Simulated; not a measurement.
CsGeI3:
```
CELL_PARAMETERS angstrom
      4.12286     2.38033     3.39422
     -4.12286     2.38033     3.39422
      0.00000    -4.76067     3.39422
ATOMIC_POSITIONS crystal
  Cs 0.59481 0.59481 0.59481
  Ge 0.11207 0.11207 0.11207
  I  0.09336 0.09336 0.59440
  I  0.09336 0.59440 0.09336
  I  0.59440 0.09336 0.09336
```

Relaxed with PBEsol. Special points in fractions of this cell's reciprocal vectors: Γ (0.000, 0.000, 0.000); T (0.500, 0.500, 0.500); H2 (0.505, 0.495, 0.500); H0 (0.500, -0.495, 0.495); L (0.500, 0.000, 0.000); S0 (0.497, -0.497, 0.000); S2 (0.503, 0.000, 0.497); F (0.500, 0.000, 0.500).

Question: List the band energies nearest the valence-band maximum at these points for plane-wave PAW PBEsol with spin–orbit coupling.

Answer: In eV from the valence-band maximum; about four levels below and three above (degenerate sets whole), none deeper than 8.9 eV; points with the same levels are listed once.

| k | below | above |
|---|---|---|
| Γ | -1.49 -1.49 -1.48 -1.48 | 2.65 2.65 3.16 3.16 3.16 3.16 |
| T | -1.06 -1.06 -1.05 -1.05 0.00 0.00 | 0.22 0.22 0.38 0.38 |
| H2 | -1.06 -1.06 -1.05 -1.05 -0.01 0.00 | 0.21 0.24 0.37 |
| L | -1.80 -1.80 -1.34 -1.34 | 1.03 1.03 4.10 4.10 |
| S0 | -1.36 -1.36 -0.62 -0.62 | 0.69 0.70 0.87 0.87 |
| F | -1.36 -1.36 -0.62 -0.62 | 0.69 0.69 0.87 0.87 |

Space group R3m. The workflow started from a Materials Project entry (that database holds measured and hypothetical structures alike); the Crystallography Open Database files this formula in space group No. 160, but the cells were not matched. Its standing as an ambient phase is unchecked. The cell was relaxed with PBEsol under the symmetry of its start; its stability against distortions is not shown here.

Potentials: the later of the program's two PAW sets.
